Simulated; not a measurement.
**NbO, first-principles data**

NbO:
```
CELL_PARAMETERS angstrom
      4.23350     0.00000     0.00000
      0.00000     4.23350     0.00000
      0.00000     0.00000     4.23350
ATOMIC_POSITIONS crystal
  Nb 0.00000 0.50000 0.50000
  Nb 0.50000 0.00000 0.50000
  Nb 0.50000 0.50000 0.00000
  O  0.50000 0.00000 0.00000
  O  0.00000 0.50000 0.00000
  O  0.00000 0.00000 0.50000
```

Space group Pm-3m (No. 221); conventional cell a = 4.234 Å, b = 4.234 Å, c = 4.234 Å, α = 90.00°, β = 90.00°, γ = 90.00°.

Method: plane-wave PAW PBE. Structure relaxed to zero pressure with the same functional. Other levels are named where they apply.

**Cell and energy**

```json
{
 "volume_per_atom": "12.65 Å³",
 "density": "7.15 g/cm³",
 "Formation energy from the elements (no fitted shifts)": "-2.00 eV/atom"
}
```

**Electronic structure**

```json
{
 "electronic_character": "metallic (no gap)",
 "Density of states at the Fermi level": "0.41 states/eV per atom (mean over ±0.08 eV)"
}
```

**Mechanics**

```json
{
 "Bulk modulus (Birch–Murnaghan fit)": "242 GPa",
 "Pressure derivative B′": "4.4"
}
```

The workflow started from an entry of the Crystallography Open Database (COD), which files this formula under 3 space groups. Its standing as an ambient phase is unchecked. The PBE relaxation kept the symmetry of its start; its stability against distortions is not shown here. No spin polarisation was allowed. With an odd number of electrons in the cell and no spin polarisation, the count alone makes it a metal. The references are the lowest solids computed at this level, not always the standard phases (solids in place of the gases). Spin–orbit coupling is left out wherever it is not named.

Potentials: the later of the program's two PAW sets.
